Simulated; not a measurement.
ZnGeP2 (chalcopyrite, I-42d) under volume change, PBEsol (plane waves, PAW), shape and atoms relaxed at each volume.

```json
[
 {"V (Å³/atom)": "17.923", "E − E(relaxed) (meV/atom)": "49.2", "P (GPa)": "9.72", "gap on the k-mesh (eV)": "0.91"},
 {"V (Å³/atom)": "18.513", "E − E(relaxed) (meV/atom)": "___", "P (GPa)": "___", "gap on the k-mesh (eV)": "___"},
 {"V (Å³/atom)": "19.104", "E − E(relaxed) (meV/atom)": "4.9", "P (GPa)": "2.71", "gap on the k-mesh (eV)": "1.02"},
 {"V (Å³/atom)": "19.695", "E − E(relaxed) (meV/atom)": "0.0", "P (GPa)": "-0.01", "gap on the k-mesh (eV)": "1.07"},
 {"V (Å³/atom)": "20.286", "E − E(relaxed) (meV/atom)": "4.4", "P (GPa)": "-2.31", "gap on the k-mesh (eV)": "1.11"},
 {"V (Å³/atom)": "20.877", "E − E(relaxed) (meV/atom)": "___", "P (GPa)": "___", "gap on the k-mesh (eV)": "___"},
 {"V (Å³/atom)": "21.468", "E − E(relaxed) (meV/atom)": "35.4", "P (GPa)": "-5.90", "gap on the k-mesh (eV)": "0.80"}
]
```

Problem. What belongs in the gaps?

Solution. 
- 20.877, E − E(relaxed) (meV/atom): 16.6
- 20.877, P (GPa): -4.26
- 20.877, gap on the k-mesh (eV): 0.98
- 18.513, E − E(relaxed) (meV/atom): 20.6
- 18.513, P (GPa): 5.92
- 18.513, gap on the k-mesh (eV): 0.97

Problem. What does a third-order Birch–Murnaghan fit give for V₀, B₀ and B′?

Solution. V₀ = 19.69 Å³/atom, B₀ = 83.2 GPa, B′ = 4.5.

Symmetry was held in the PBEsol relaxation. Scalar-relativistic: spin–orbit coupling is off unless named, which matters more the heavier the elements.

Potentials: the later of the program's two PAW sets.
